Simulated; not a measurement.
**MgV2O4: input and output**

The input, for the program (plane waves, PAW):

```yaml
crystal:
  lattice:
    - [0.0, 5.71561756, 0.0]
    - [5.71561756, 0.0, 0.0]
    - [2.85780878, 2.85780878, -4.63277443]
  atoms:
    - { symbol: Mg, position: [0.0, 0.0, 0.0] }
    - { symbol: Mg, position: [0.75, 0.25, 0.5] }
    - { symbol: V, position: [0.875, 0.625, 0.75] }
    - { symbol: V, position: [0.375, 0.625, 0.25] }
    - { symbol: V, position: [0.375, 0.625, 0.75] }
    - { symbol: V, position: [0.375, 0.125, 0.25] }
    - { symbol: O, position: [0.624, 0.377, 0.246] }
    - { symbol: O, position: [0.127, 0.38, 0.746] }
    - { symbol: O, position: [0.13, 0.377, 0.246] }
    - { symbol: O, position: [0.127, 0.874, 0.746] }
    - { symbol: O, position: [0.126, 0.873, 0.254] }
    - { symbol: O, position: [0.623, 0.376, 0.754] }
    - { symbol: O, position: [0.62, 0.873, 0.254] }
    - { symbol: O, position: [0.623, 0.87, 0.754] }
  symmetry: { tolerance: 0.0003 }
kpoints:
  mp_grid: { grid: [7, 7, 7], shift: [0, 0, 0] }
  band_path:
    path:
      - [0.0, 0.0, 0.0]
      - [0.5, 0.5, 0.5]
      - [0.5, 0.5, 0.25]
      - [0.0, 0.5, 0.0]
      - [0.0, 0.0, 0.0]
      - [0.0, 0.0, -0.5]
      - [0.0, 0.30973714, -0.34513143]
      - [0.0, 0.69026286, 0.34513143]
      - [0.0, 0.0, 0.0]
      - [0.5, 0.5, 0.5]
      - [0.30973714, 0.69026286, 0.5]
    npoints: 6
magnetization:
  spin_polarized: false
scf:
  occupations: { method: fermi_dirac }
  lower_state_search: "off"
  max_iter: 200
hamiltonian:
  pseudopotentials: { kind: paw }
  xc: r2scan
basis:
  ecutwfc: 500
  fft_grid_basis: typed
output:
  forces: true
  stress: true
  eigenvalues: true
  bader: true
  populations: true
  elf: true
  write_potential: true
  volumetric_format: npy
  dos:
    e_range: [-12, 8]
    de: 0.05
    projected: { site_lists: { Mg: [Mg], O: [O], V: [V] } }
checkpoint:
  read: saved_state
```

The run starts from an earlier solution of this cell. 

Parts of the output:

```
SCF iter   1: F=-20082.1343 eV  Δρ=1.82e-3  dr2=5.99e-4  dr2_τ=4.08e-3
SCF iter   2: F=-20082.1347 eV  Δρ=5.10e-4  dr2=1.46e-4  dr2_τ=1.49e-5
SCF iter   3: F=-20082.1348 eV  Δρ=1.46e-4  dr2=1.32e-5  dr2_τ=3.41e-6
SCF iter   4: F=-20082.1349 eV  Δρ=6.05e-5  dr2=2.20e-6  dr2_τ=2.45e-7
SCF iter   5: F=-20082.1349 eV  Δρ=2.53e-5  dr2=4.67e-7  dr2_τ=8.02e-8
SCF iter   6: F=-20082.1349 eV  Δρ=4.60e-6  dr2=2.17e-8  dr2_τ=2.46e-9
Free energy (F): -20082.1349 eV
Harris-Foulkes:  -20082.1349 eV  (|F-HF|=1.02e-8)
Internal energy: -20081.7308 eV  (E = F + TS)
E sigma→0 (E₀):  -20081.9329 eV
Entropy (-TS):   -0.4041 eV (-28.867 meV/atom)
Fermi energy:    10.9508 eV
--- Per-component energies (eV) ---
  E_band       = -1621.9288
  E_kinetic    = 2896.9821
  E_local      = -10139.0595  (includes V_loc(G=0)·N_el)
  E_nonlocal   = 384.4320
  E_hartree    = 3984.8462
  E_xc         = -1146.8967
  E_vxc        = -1658.7607  (∫ρ·V_xc dr)
  E_paw        = -6348.9050  (= ΣΔE_a)
  E_vpaw       = -1183.6037  (= ΣTr[D̂ρ^β])
  E_aug_tail   = 0.0084  (compensation charges beyond the density's cutoff)
  E_vtau       = 108.3723  (kinetic-family band-sum trace: ∫τ·v_τ [+ j·A + Jᵃ·Aᵃ] dr)
  E_ewald      = -9711.7673
  E_core_change = -1.3711  (= ΣΔE_core)
  E_smearing   = -0.4041  (= −TS)
--- Stress (GPa, compression-positive) ---
       -4.2696       0.0000       0.0000
        0.0000      -4.2696       0.0000
        0.0000       0.0000     -22.9330
  P = ⅓ Tr σ = -10.4908 GPa (-104.908 kbar)
--- Bader charges: 14 sites ---
  site symbol  charge [e]  shift [e]
     0     Mg      1.7463     0.0091
     1     Mg      1.7463     0.0091
     2      V      1.8671     0.0002
     3      V      1.8671     0.0002
     4      V      1.8671     0.0002
     5      V      1.8671     0.0002
     6      O     -1.3701     0.0022
     7      O     -1.3701     0.0022
     8      O     -1.3701     0.0022
     9      O     -1.3701     0.0022
    10      O     -1.3701     0.0022
    11      O     -1.3701     0.0022
    12      O     -1.3701     0.0022
    13      O     -1.3701     0.0022
```

Origin: a known structure type with other elements, at an estimated volume, so it need not be a known compound. Caveats: no spin polarisation, so a magnetic state may lie lower; atoms or cell far from equilibrium.

Time and hardware: the run behind this (14 atoms in its input) needed 2.5 min of wall time on one thread (processor not recorded). The program was a development build.
